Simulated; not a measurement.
SiB2W2:
```cif
data_B2SiW2
_chemical_formula_sum 'W2 Si1 B2'
_space_group_name_H-M_alt 'P-6m2'
_space_group_IT_number 187
_space_group_name_Hall 'P -6 2'
_cell_length_a 3.12474
_cell_length_b 3.12474
_cell_length_c 6.59732
_cell_angle_alpha 90.000
_cell_angle_beta 90.000
_cell_angle_gamma 120.000
loop_
_atom_site_label
_atom_site_type_symbol
_atom_site_symmetry_multiplicity
_atom_site_Wyckoff_symbol
_atom_site_fract_x
_atom_site_fract_y
_atom_site_fract_z
_atom_site_occupancy
W1 W 2 h 0.33333 0.66667 0.27264 1
Si1 Si 1 a 0.00000 0.00000 0.00000 1
B1 B 1 b 0.00000 0.00000 0.50000 1
B2 B 1 f 0.66667 0.33333 0.50000 1
```

Relaxed with r²SCAN.

### Question
Tabulate the valence density and the electron localisation function along the shortest W–Si contact (2.55 Å), the unnamed program at the r²SCAN level (PAW).

### Answer


```tsv
distance from W (Å)	density (e/Å³)	ELF
0.25	5.69	0.30
0.38	5.68	0.57
0.51	4.82	0.70
0.64	3.41	0.71
0.76	2.04	0.61
0.89	1.14	0.44
1.02	0.71	0.33
1.15	0.54	0.35
1.27	0.47	0.48
1.40	0.46	0.64
1.53	0.47	0.73
1.66	0.48	0.74
1.78	0.46	0.68
1.91	0.39	0.55
2.04	0.30	0.40
2.17	0.22	0.32
2.29	0.16	0.37
```

The density is the valence pseudo-density with augmentation charge, so density and ELF within about 1 Å of a nucleus are not all-electron values.

The start of the workflow was typed in or built on a structure type; neither database checked (COD, Materials Project) lists it. Its standing as an ambient phase is unchecked. The cell was relaxed with r²SCAN under the symmetry of its start; whether a distortion lowers the energy is not shown. The run is not spin-polarised. Scalar-relativistic: spin–orbit coupling is off unless named, which matters more the heavier the elements.

Potentials: the earlier of the program's two PAW sets. The files were generated under PBE; for other functionals the program regenerates the frozen cores, and for LDA and PBEsol the local potential too.
